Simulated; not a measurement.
WO$_{3}$ (ReO3 type, space group No. 221), a = b = c = 3.776 Å, α = β = γ = 90.00°.

This is the LDA-relaxed structure.

Q: All from LDA in a plane-wave PAW code, unless another level is named. Estimate the electronic dielectric constant ε∞ (DFPT).

A: 9.23.

Q: What about the Born charges (a third of the trace)?

A: W +13.23, O -4.41 e.

Space group Pm-3m (ReO3 type). The workflow started from a Materials Project entry (that database holds measured and hypothetical structures alike); the Crystallography Open Database copy checked does not list it. COD files the formula under space group No. 2, 14, 62, 129, 130, 191, so this cell is another polymorph or a model. Its standing as an ambient phase is unchecked. The LDA relaxation kept the symmetry of its start. At this level the phase is dynamically unstable (imaginary phonons). The run is not spin-polarised. No Hubbard U is applied. Spin–orbit coupling is left out wherever it is not named.

Potentials: the later of the program's two PAW sets.
